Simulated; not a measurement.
Independent-particle absorption of CsBrF₆ (R-3, a = 7.888 Å, b = 7.888 Å, c = 8.007 Å, α = 90.00°, β = 90.00°, γ = 120.00°), no local fields or excitons, 0.1 eV broadening. All numbers below come from DFT r2SCAN, scalar-relativistic, plane waves, PAW.

Settings: cutoff 500 eV, Γ-centred mesh 6×6×6 on the computed 8-atom cell, Gaussian smearing of 0.02 eV; no spin polarisation. The spectrum is summed on a 9×9×9 mesh.

```
CELL_PARAMETERS angstrom
3.94406 2.27710 2.66913
-3.94406 2.27710 2.66913
0.00000 -4.55421 2.66913
ATOMIC_POSITIONS crystal
Cs 0.50000 0.50000 0.50000
Br 0.00000 0.00000 0.00000
F 0.07633 0.80964 0.70087
F 0.70087 0.07633 0.80964
F 0.80964 0.70087 0.07633
F 0.92367 0.19036 0.29913
F 0.29913 0.92367 0.19036
F 0.19036 0.29913 0.92367
```

```json
{"photon energy (eV)": "0.0", "ε2,xx": "0.00"}
{"photon energy (eV)": "0.4", "ε2,xx": "0.00"}
{"photon energy (eV)": "0.8", "ε2,xx": "0.00"}
{"photon energy (eV)": "1.2", "ε2,xx": "0.00"}
{"photon energy (eV)": "1.6", "ε2,xx": "0.00"}
{"photon energy (eV)": "2.0", "ε2,xx": "0.00"}
{"photon energy (eV)": "2.4", "ε2,xx": "0.00"}
{"photon energy (eV)": "2.8", "ε2,xx": "0.00"}
{"photon energy (eV)": "3.2", "ε2,xx": "0.00"}
{"photon energy (eV)": "3.6", "ε2,xx": "0.00"}
{"photon energy (eV)": "4.0", "ε2,xx": "0.00"}
{"photon energy (eV)": "4.4", "ε2,xx": "9.46"}
{"photon energy (eV)": "4.8", "ε2,xx": "0.52"}
{"photon energy (eV)": "5.2", "ε2,xx": "0.00"}
{"photon energy (eV)": "5.6", "ε2,xx": "0.00"}
{"photon energy (eV)": "6.0", "ε2,xx": "1.79"}
{"photon energy (eV)": "6.4", "ε2,xx": "1.65"}
{"photon energy (eV)": "6.8", "ε2,xx": "0.34"}
{"photon energy (eV)": "7.2", "ε2,xx": "0.05"}
{"photon energy (eV)": "7.6", "ε2,xx": "7.08"}
{"photon energy (eV)": "8.0", "ε2,xx": "9.37"}
{"photon energy (eV)": "8.4", "ε2,xx": "0.01"}
{"photon energy (eV)": "8.8", "ε2,xx": "0.01"}
{"photon energy (eV)": "9.2", "ε2,xx": "0.38"}
{"photon energy (eV)": "9.6", "ε2,xx": "0.07"}
{"photon energy (eV)": "10.0", "ε2,xx": "0.04"}
{"photon energy (eV)": "10.4", "ε2,xx": "0.08"}
{"photon energy (eV)": "10.8", "ε2,xx": "0.23"}
{"photon energy (eV)": "11.2", "ε2,xx": "0.37"}
{"photon energy (eV)": "11.6", "ε2,xx": "0.46"}
{"photon energy (eV)": "12.0", "ε2,xx": "0.84"}
{"photon energy (eV)": "12.4", "ε2,xx": "0.93"}
{"photon energy (eV)": "12.8", "ε2,xx": "1.04"}
{"photon energy (eV)": "13.2", "ε2,xx": "1.16"}
{"photon energy (eV)": "13.6", "ε2,xx": "0.98"}
{"photon energy (eV)": "14.0", "ε2,xx": "0.82"}
```

The strongest peak lies near 7.8 eV. ε∞ (xx, yy, zz) = 3.1, 3.1, 3.1.

A run of the calculation behind this (8 atoms in its input) took 6.3 min on 2 threads of Arm Neoverse V1, with a peak memory of 3.5 GiB. Launch command: `dft run input.yaml --threads 2 --pin off --max-ram 5120MiB --backend cpu --events-out ev --progress --plain --runs-dir out`. The host was shared with other jobs. The program was a development build.
